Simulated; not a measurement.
A run. Input:

Input:
```yaml
crystal:
  lattice:
    - [11.7788697044, 0.0, 0.0]
    - [-5.8894348522, 10.2008003919, 0.0]
    - [0.0, 0.0, 5.9278529171]
  atoms:
    - { symbol: Ba, position: [0.6646034909, 0.0, 0.2906136457] }
    - { symbol: Ba, position: [0.6646034909, 0.6646034909, 0.7906136457] }
    - { symbol: Ba, position: [0.0, 0.6646034909, 0.2906136457] }
    - { symbol: Ba, position: [0.3353965091, 0.0, 0.7906136457] }
    - { symbol: Ba, position: [0.3353965091, 0.3353965091, 0.2906136457] }
    - { symbol: Ba, position: [0.0, 0.3353965091, 0.7906136457] }
    - { symbol: Ti, position: [0.3333333333, 0.6666666667, 0.6349437893] }
    - { symbol: Ti, position: [0.6666666667, 0.3333333333, 0.1349437893] }
    - { symbol: Ti, position: [0.6666666667, 0.3333333333, 0.6349437893] }
    - { symbol: Ti, position: [0.3333333333, 0.6666666667, 0.1349437893] }
    - { symbol: Ti, position: [0.0, 0.0, 0.9222032431] }
    - { symbol: Ti, position: [0.0, 0.0, 0.4222032431] }
    - { symbol: S, position: [0.0, 0.8349754015, 0.7050995029] }
    - { symbol: S, position: [0.1650245985, 0.0, 0.2050995029] }
    - { symbol: S, position: [0.1650245985, 0.1650245985, 0.7050995029] }
    - { symbol: S, position: [0.0, 0.1650245985, 0.2050995029] }
    - { symbol: S, position: [0.8349754015, 0.0, 0.7050995029] }
    - { symbol: S, position: [0.8349754015, 0.8349754015, 0.2050995029] }
    - { symbol: S, position: [0.1699269092, 0.6706958603, 0.8497999554] }
    - { symbol: S, position: [0.4992310489, 0.1699269092, 0.3497999554] }
    - { symbol: S, position: [0.3293041397, 0.4992310489, 0.8497999554] }
    - { symbol: S, position: [0.8300730908, 0.3293041397, 0.3497999554] }
    - { symbol: S, position: [0.5007689511, 0.8300730908, 0.8497999554] }
    - { symbol: S, position: [0.6706958603, 0.5007689511, 0.3497999554] }
    - { symbol: S, position: [0.6706958603, 0.1699269092, 0.8497999554] }
    - { symbol: S, position: [0.1699269092, 0.4992310489, 0.3497999554] }
    - { symbol: S, position: [0.4992310489, 0.3293041397, 0.8497999554] }
    - { symbol: S, position: [0.3293041397, 0.8300730908, 0.3497999554] }
    - { symbol: S, position: [0.8300730908, 0.5007689511, 0.8497999554] }
    - { symbol: S, position: [0.5007689511, 0.6706958603, 0.3497999554] }
kpoints:
  mp_grid: { grid: [3, 3, 5] }
basis: { xc_grid: 2 }
hamiltonian:
  xc: pbe
  pseudopotentials: { kind: paw }
scf:
  occupations: { method: gaussian, width: 0.01 }
relax:
  f_tol: 0.01
  max_steps: 60
  cell: { stress_tol: 0.008 }
output: { eigenvalues: true }
```

Output (shortened):

```
Pseudopotential: Ba, paw, valence charge 10
Pseudopotential: Ti, paw, valence charge 12
Pseudopotential: S, paw, valence charge 6
Functional definition: PBE
Crystal: 30 atoms, lattice volume = 712.255 Å³
Basis set: ecut = 420 eV, 13843 PW (Γ), exchange–correlation on 160×160×80 points (8 copies of the dense FFT grid, shifted against one another)
Bands: 150, of which v1, the nominal top of the filled ones, is band 120 counted from 1 (119 counted from 0)
Symmetry: 12 space group operations
Space group: P63cm (ITA 185), of the structure as read, at distance tolerance 8.9e-5 Å
k-points: 9 of 45 (time reversal used)
SCF 1 converged in 7 iterations: F = -66983.266595 eV  dr2 = 1.34e-8
relax step   1: F+E_penalty+E_count = -66983.26659508 eV  Δ(F+E_penalty+E_count) = +0.000e0 eV  max|allowed force component| = 1.039e-2 eV/Å  Δτ_max = 0.0000 Å  P = -0.015 GPa  Ω = 712.255 Å³  (7 SCF iters, dr2 threshold 1.00e-7 eV, accepted)
Crystal: 30 atoms, lattice volume = 712.546 Å³
SCF 2 converged in 6 iterations: F = -66983.266649 eV  dr2 = 1.11e-10
relax step   2: F+E_penalty+E_count = -66983.26664948 eV  Δ(F+E_penalty+E_count) = -5.440e-5 eV  max|allowed force component| = 6.482e-3 eV/Å  Δτ_max = 0.0014 Å  P = -0.003 GPa  Ω = 712.546 Å³  energy of the carried Pulay correction = -9.092e-6 eV  (6 SCF …
Crystal: 30 atoms, lattice volume = 712.330 Å³
SCF 3 converged in 6 iterations: F = -66983.266701 eV  dr2 = 1.47e-11
relax step   3: F+E_penalty+E_count = -66983.26670148 eV  Δ(F+E_penalty+E_count) = -5.200e-5 eV  max|allowed force component| = 5.455e-3 eV/Å  Δτ_max = 0.0006 Å  P = -0.001 GPa  Ω = 712.330 Å³  energy of the carried Pulay correction = -2.352e-6 eV  (6 SCF …
Crystal: 30 atoms, lattice volume = 712.330 Å³
SCF 4 converged in 11 iterations: F = -66983.266703 eV  dr2 = 2.48e-17
relax step   4: F+E_penalty+E_count = -66983.26670269 eV  Δ(F+E_penalty+E_count) = -1.207e-6 eV  max|allowed force component| = 5.455e-3 eV/Å  Δτ_max = 0.0000 Å  P = -0.001 GPa  Ω = 712.330 Å³  stress off target by 3.12e-3 GPa  SCF on the basis re-selected at …
SCF converged after 11 iterations
Stability not checked: this state was not tested for a lower state beside it, because too few of the mixer's solves of this state at the end of the SCF gave a …
Free energy (F): -66983.266703 eV
Harris-Foulkes:  -66983.266703 eV  (|F-HF|=0.00e0)
Internal energy: -66983.266703 eV  (E = F + TS)
E sigma→0 (E₀):  -66983.266703 eV
Fermi energy:    7.581243 eV
--- Per-component energies (eV) ---
  E_band       = -1532.053496
  E_kinetic    = 4570.222069
  E_local      = -12713.039593  (includes V_loc(G=0)·N_el)
  E_nonlocal   = 885.383115
  E_hartree    = 5089.166676
  E_xc         = -3355.582577
  E_vxc        = -3137.703171  (∫ρ·V_xc dr)
  E_paw        = -48437.118626  (= ΣΔE_a)
  E_vpaw       = -1315.249971  (= ΣTr[D̂ρ^β])
  E_aug_tail   = 0.000704  (compensation charges beyond the density's cutoff)
  E_ewald      = -13022.298470
  E_smearing   =  0.000000  (= −TS)
  E_closure    = 0.000000  (closes the sum)
  Σ components = -66983.266703   (vs F -66983.266703, Δ=0.00e0)
--- Forces (eV/Å), atoms counted from 1 ---
  atom   1  Ba    -0.00042686     0.00000000     0.00023756
  atom   2  Ba    -0.00021343    -0.00036967     0.00023756
  atom   3  Ba     0.00021343    -0.00036967     0.00023756
  atom   4  Ba     0.00042686     0.00000000     0.00023756
  atom   5  Ba     0.00021343     0.00036967     0.00023756
  atom   6  Ba    -0.00021343     0.00036967     0.00023756
  atom   7  Ti     0.00000000     0.00000000    -0.00545529
  atom   8  Ti     0.00000000     0.00000000    -0.00545529
  atom   9  Ti     0.00000000     0.00000000    -0.00545529
  atom  10  Ti     0.00000000     0.00000000    -0.00545529
  atom  11  Ti     0.00000000     0.00000000    -0.00506541
  atom  12  Ti     0.00000000     0.00000000    -0.00506541
  atom  13  S     -0.00022228     0.00038500     0.00196984
  atom  14  S     -0.00044456     0.00000000     0.00196984
  atom  15  S     -0.00022228    -0.00038500     0.00196984
  atom  16  S      0.00022228    -0.00038500     0.00196984
  atom  17  S      0.00044456     0.00000000     0.00196984
  atom  18  S      0.00022228     0.00038500     0.00196984
  atom  19  S     -0.00097958    -0.00022284     0.00155887
  atom  20  S     -0.00029680    -0.00095976     0.00155887
  atom  21  S      0.00068277    -0.00073692     0.00155887
  atom  22  S      0.00097958     0.00022284     0.00155887
  atom  23  S      0.00029680     0.00095976     0.00155887
  atom  24  S     -0.00068277     0.00073692     0.00155887
  atom  25  S      0.00029680    -0.00095976     0.00155887
  atom  26  S     -0.00068277    -0.00073692     0.00155887
  atom  27  S     -0.00097958     0.00022284     0.00155887
  atom  28  S     -0.00029680     0.00095976     0.00155887
  atom  29  S      0.00068277     0.00073692     0.00155887
  atom  30  S      0.00097958    -0.00022284     0.00155887
  max |Σ_I F_I| component: 1.06e-6 eV/Å
--- Stress (GPa, compression-positive) ---
        0.000481       0.000000       0.000000
        0.000000       0.000481       0.000000
        0.000000       0.000000      -0.003122
  P = ⅓ Tr σ = -0.0007 GPa (-0.007 kbar)
--- Band table (eV; the first three rows and the last of 9) ---
  k-point 0: bands = ["-49.8071", "-49.8071", "-49.7739", "-49.7739", "-49.7645", "-49.7313", "-26.1844", "-26.1844", "-26.1378", "-26.0668", "-26.0668", "-26.0668", "-26.0668", "-26.0249", "-26.0249", "-26.0238", "-26.0238", "-26.0238", "-26.0238", …
  k-point 1: bands = ["-49.8040", "-49.8040", "-49.7771", "-49.7771", "-49.7613", "-49.7344", "-26.1551", "-26.1551", "-26.1084", "-26.0627", "-26.0627", "-26.0627", "-26.0627", "-26.0279", "-26.0279", "-26.0279", "-26.0279", "-26.0208", "-26.0208", …
  k-point 2: bands = ["-49.7957", "-49.7957", "-49.7854", "-49.7854", "-49.7530", "-49.7428", "-26.0776", "-26.0776", "-26.0520", "-26.0520", "-26.0520", "-26.0520", "-26.0387", "-26.0387", "-26.0387", "-26.0387", "-26.0307", "-26.0101", "-26.0101", …
  k-point 8: bands = ["-49.7957", "-49.7957", "-49.7854", "-49.7854", "-49.7530", "-49.7428", "-26.0776", "-26.0776", "-26.0520", "-26.0520", "-26.0520", "-26.0520", "-26.0387", "-26.0387", "-26.0387", "-26.0387", "-26.0307", "-26.0101", "-26.0101", …
--- Relaxed structure (3 steps of the walk, 3 accepted, 1 SCFs on fresh bases) ---
  F+E_penalty+E_count = -66983.26670269 eV   max|allowed force component| = 5.455e-3 eV/Å   (the final SCF, on the basis selected at the relaxed cell)
  cell:  # Å, volume = 712.3300 Å³
    - [11.778197776246861, 0.0, 0.0]
    - [-5.8890988881234305, 10.200218485027165, 0.0]
    - [0.0, 0.0, 5.929156629070901]
  atoms:
    - { symbol: Ba, position: [0.6646769938480902, 0.0, 0.2907053179678027] }
    - { symbol: Ba, position: [0.6646769938480902, 0.6646769938480902, 0.7907053179678029] }
    - { symbol: Ba, position: [0.0, 0.6646769938480902, 0.2907053179678027] }
    - { symbol: Ba, position: [0.3353230061519098, 0.0, 0.7907053179678029] }
    - { symbol: Ba, position: [0.3353230061519098, 0.3353230061519098, 0.2907053179678027] }
    - { symbol: Ba, position: [0.0, 0.3353230061519098, 0.7907053179678029] }
    - { symbol: Ti, position: [0.33333333333333337, 0.6666666666666669, 0.6347687397208636] }
    - { symbol: Ti, position: [0.6666666666666667, 0.33333333333333337, 0.13476873972086365] }
    - { symbol: Ti, position: [0.6666666666666667, 0.33333333333333337, 0.6347687397208636] }
    - { symbol: Ti, position: [0.33333333333333337, 0.6666666666666669, 0.13476873972086365] }
    - { symbol: Ti, position: [0.0, 0.0, 0.9222322028591865] }
    - { symbol: Ti, position: [0.0, 0.0, 0.42223220285918656] }
    - { symbol: S, position: [1.6653345369377348e-16, 0.8350121630303001, 0.7051824634988084] }
    - { symbol: S, position: [0.16498783696970018, 0.0, 0.20518246349880845] }
    - { symbol: S, position: [0.16498783696970018, 0.16498783696970018, 0.7051824634988084] }
    - { symbol: S, position: [0.0, 0.16498783696970018, 0.20518246349880845] }
    - { symbol: S, position: [0.8350121630302998, 0.0, 0.7051824634988084] }
    - { symbol: S, position: [0.8350121630303, 0.8350121630303001, 0.20518246349880845] }
    - { symbol: S, position: [0.1699767989271915, 0.6706567742507248, 0.8497661621998753] }
    - { symbol: S, position: [0.49932002467646674, 0.16997679892719147, 0.34976616219987544] }
    - { symbol: S, position: [0.32934322574927516, 0.49932002467646663, 0.8497661621998753] }
    - { symbol: S, position: [0.8300232010728086, 0.3293432257492752, 0.34976616219987544] }
    - { symbol: S, position: [0.5006799753235334, 0.8300232010728087, 0.8497661621998753] }
    - { symbol: S, position: [0.6706567742507248, 0.5006799753235334, 0.34976616219987544] }
    - { symbol: S, position: [0.6706567742507247, 0.16997679892719147, 0.8497661621998753] }
    - { symbol: S, position: [0.16997679892719147, 0.49932002467646663, 0.34976616219987544] }
    - { symbol: S, position: [0.49932002467646663, 0.3293432257492752, 0.8497661621998753] }
    - { symbol: S, position: [0.32934322574927527, 0.8300232010728087, 0.34976616219987544] }
    - { symbol: S, position: [0.8300232010728087, 0.5006799753235334, 0.8497661621998753] }
    - { symbol: S, position: [0.5006799753235333, 0.6706567742507248, 0.34976616219987544] }
```

Cost: about 10 core-minutes (a rough figure) on shared cores.

Space group P6_3cm. The start of the workflow was typed in or built on a structure type; neither database checked (COD, Materials Project) lists it. COD files the formula under space group No. 194, so this cell is another polymorph or a model. Whether it is the stable phase at ambient conditions was not checked. Symmetry was held in the PBE relaxation; its stability against distortions is not shown here. The run is not spin-polarised. Spin–orbit coupling is left out wherever it is not named.

Potentials: the later of the program's two PAW sets.

The program is a plane-wave DFT code.
